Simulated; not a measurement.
Ti (diamond, Fd-3m) at seven volumes, the unnamed program at the PBEsol level (PAW), scaled uniformly. One row is withheld.

```
V (Å³/atom)  P (GPa)
-----------  -------
22.943          2.17
23.699          1.50
24.456          0.75
25.212         -0.01
25.968         -0.65
26.725             ?
27.481         -1.76
```

### Question
Fit the shown pressures and predict the withheld one.

### Answer
P = (3/2)B₀(x^(7/2) − x^(5/2))[1 + (3/4)(B′ − 4)(x − 1)] with x = (V₀/V)^(2/3). Least squares on the six rows gives V₀ = 25.247 Å³/atom, B₀ = 22.2 GPa, B′ = 1.08. At V = 26.725, x = 0.9628 and P = -1.22 GPa. The run itself gave -1.22 GPa.

The start of the workflow was typed in or built on a structure type; neither database checked (COD, Materials Project) lists it. It is not the phase usual at ambient conditions (space group No. 194). The PBEsol relaxation kept the symmetry of its start. At this level the phase is mechanically unstable. Magnetic state: ferromagnetic, chosen from 4 collinear starts compared on coarse meshes (ties went to the first, and starts can fall back to one state), not a proven ground state.

Potentials: the earlier of the program's two PAW sets. The files were generated under PBE; for other functionals the program regenerates the frozen cores, and for LDA and PBEsol the local potential too.
